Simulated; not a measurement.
According to plane-wave PAW r²SCAN, GaMo₃N in the anti-perovskite structure (Pm-3m) relaxes to a = 4.085 Å. Ga has 12 nearest neighbours from 2.89 Å (cuboctahedral); N has 6 nearest neighbours from 2.04 Å (octahedral). Its formation energy from the elements is -0.18 eV/atom, with no fitted shifts.

Electronic character: metallic (no gap). Gap from r²SCAN with spin–orbit coupling: none (metallic). The magnetic state found is non-magnetic (starting moments vanished).

The bulk modulus is 258 GPa. The relaxed-ion elastic constants in GPa are C11 = 516, C12 = 130, C44 = 87.2. The elastic constants imply a Debye temperature near 508 K. Bader charges are Ga -0.27, Mo +0.63, N -1.63 e.

The start of the workflow was typed in or built on a structure type; neither database checked (COD, Materials Project) lists it. Its standing as an ambient phase is unchecked. The r²SCAN relaxation kept the symmetry of its start; its stability against distortions is not shown here. The workflow began spin-polarised and lost its moments. As this level gives no gap, shear constants depend on the k-mesh and smearing (Fermi–Dirac, 0.1 eV here). The references are the lowest solids computed at this level, not always the standard phases (solids in place of the gases). Spin–orbit coupling is left out wherever it is not named.

Potentials: the earlier of the program's two PAW sets. The files were generated under PBE; for other functionals the program regenerates the frozen cores, and for LDA and PBEsol the local potential too.
